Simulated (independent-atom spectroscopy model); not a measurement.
**X-ray reflectivity of AlAs / Al₂O₃**

Calculated: specular X-ray reflectivity by Parratt recursion with Névot-Croce roughness and Henke factors; no beam divergence or background; θ is the grazing angle of incidence, not 2θ. Photon energy 8047.8 eV; layers from the top.

| layer | density (g/cm³) | thickness (nm) | roughness of its top (nm) |
| --- | --- | --- | --- |
| AlAs | 3.25 | 8.67 | 0.64 |
| Al₂O₃ | 3.95 | substrate | 0.93 |

(θ (°), log₁₀ R): (0.100, -0.01), (0.150, -0.02), (0.200, -0.03), (0.250, -0.05), (0.300, -1.07), (0.350, -2.36), (0.400, -2.14), (0.450, -2.09), (0.500, -2.17), (0.550, -2.33), (0.600, -2.55), (0.650, -2.83), (0.700, -3.16), (0.750, -3.51), (0.800, -3.73), (0.850, -3.76), (0.900, -3.73), (0.950, -3.73), (1.000, -3.79), (1.050, -3.90), (1.100, -4.07), (1.150, -4.27), (1.200, -4.50), (1.250, -4.71), (1.300, -4.84), (1.350, -4.89), (1.400, -4.92), (1.450, -4.96), (1.500, -5.03), (1.550, -5.14), (1.600, -5.28), (1.650, -5.44), (1.700, -5.61), (1.750, -5.76), (1.800, -5.88), (1.850, -5.97), (1.900, -6.05), (1.950, -6.13), (2.000, -6.22), (2.050, -6.33)

The reflectivity stays below one half from 0.3° on. Away from its ends the grid shows 2 minima deeper than 0.02 in log₁₀ R, and log₁₀ R is -6.3 at 2.05°.
